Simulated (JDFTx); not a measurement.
System: YSi(110) (Cmcm bulk; lattice of mp-9972, not re-optimised at this level), 1x1 cell of 12 atoms in 12 planes (Y outermost, slab composition Y6Si6), area 21.86 Å² a face, 10.5 Å between the outermost planes in a cell 26.8 Å high; k mesh 6×4×1, Fermi width 0.01 Ha, no spin polarisation. Whether this polymorph is the ambient one wasn't checked.

Profiles through the double layer of this slab, charged, in CANDLE, water, 2 M NaCl; PBE, GBRV ultrasoft potentials, plane waves to 20/100 Ha, JDFTx (a modified build). z is the height above the outermost atoms, φ the plane-averaged electrostatic potential energy of an electron (zero in the bulk liquid), ρ_b the bound charge of solvent and ions, s the cavity shape function (0 in the solid, 1 in the liquid).

```tsv
z (Å)	n (e/Å³)	s	φ (eV)	ρ_b (10⁻³ e/Å³)
0.99	0.0488	0.08	-1.320	2.48
1.43	0.0086	0.17	-0.572	-17.25
1.88	0.0019	0.35	-0.070	-11.04
2.33	0.0005	0.59	-0.026	-0.67
2.77	0.0001	0.80	-0.016	-0.02
3.22	0.0000	0.96	-0.012	0.00
3.67	0.0000	1.00	-0.010	0.00
4.11	0.0000	1.00	-0.008	0.00
4.56	0.0000	1.00	-0.006	-0.01
5.01	0.0000	1.00	-0.005	-0.01
5.45	0.0000	1.00	-0.004	0.00
5.90	0.0000	1.00	-0.003	0.00
6.35	0.0000	1.00	-0.003	0.00
6.79	0.0000	1.00	-0.002	0.00
7.24	0.0000	1.00	-0.002	0.00
7.69	0.0000	1.00	-0.002	0.00
```

### Question
Is the electrode positively or negatively charged, and roughly by how much?

### Answer
Positively: σ = 2.5 μC/cm² per face. The liquid's bound charge is of the opposite sign overall, and far from the surface φ decays with the screening length (2.1 Å).
